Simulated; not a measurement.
NaF (rock salt, Fm-3m) under volume change, plane-wave PAW LDA, scaled uniformly.

| V (Å³/atom) | E − E(relaxed) (meV/atom) | P (GPa) | gap on the k-mesh (eV) |
|---|---|---|---|
| 10.386 | 21.0 | 7.17 | 7.05 |
| 10.729 | 8.7 | 4.35 | 6.84 |
| 11.071 | 2.0 | 1.98 | 6.64 |
| 11.414 | 0.0 | -0.02 | 6.46 |
| 11.756 | 1.9 | -1.71 | 6.29 |
| 12.098 | 7.1 | -3.13 | 6.12 |
| 12.441 | 15.1 | -4.32 | 5.98 |

Q: What does a third-order Birch–Murnaghan fit give for V₀, B₀ and B′?

A: V₀ = 11.41 Å³/atom, B₀ = 61.2 GPa, B′ = 4.7.

Q: How does the gap respond to pressure near equilibrium?

A: dE_g/d ln V ≈ -5.9 eV, so dE_g/dP = −(dE_g/d ln V)/B₀ ≈ 97 meV/GPa (for the gap sampled on this mesh).

The cell was relaxed with LDA under the symmetry of its start; phonons on a q-mesh show no instability.

Potentials: the later of the program's two PAW sets.
